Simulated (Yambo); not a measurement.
Yambo run on KPO2H2 (space group C2/c, No. 15). The wavefunctions are PBEsol (pw.x of Quantum ESPRESSO, ONCV potentials, without SOC) ones on a 2×2×2 mesh (28 occupied bands); a = b = 5.256 Å, c = 7.289 Å, α = β = 107.51°, γ = 90.30°.

Yambo input:

```
rim_cut
gw0
dyson
el_el_corr
HF_and_locXC
cohsex
em1s
RandQpts= 1000000
RandGvec= 1 Ry
EXXRLvcs= 84 Ry
VXCRLvcs= 336 Ry
Chimod= "HARTREE"
% BndsRnXs
 1 | 193 |
%
NGsBlkXs= 6 Ry
% LongDrXs
 1.0 | 1.0 | 1.0 |
%
ExtendOut
% QPkrange
 5 | 5 | 28 | 29 |
%
```

k points by index: 5 = (-0.5, -0.5, 0).

The o-*.qp file then holds:

```
#    K-point    Band    Eo [eV]    E [eV]    E-Eo [eV]    Vxc [eV]    Vnlxc [eV]    Sc|Eo [eV]    Re(Z)    Im(Z)
#
    5    28    0.000000    -3.497877    -3.497877    -16.62197    -21.56142    1.441576    1.000000    0.000000
    5    29    4.965298    5.534254    0.568956    -8.972459    -4.477115    -3.926387    1.000000    0.000000
```
(The two width columns are left out.) Convergence of these settings isn't established.

Geometry of the Materials Project entry, not relaxed at this level.

The structure is a Materials Project entry; no match was found in the copy of COD used, and its stability was not checked.
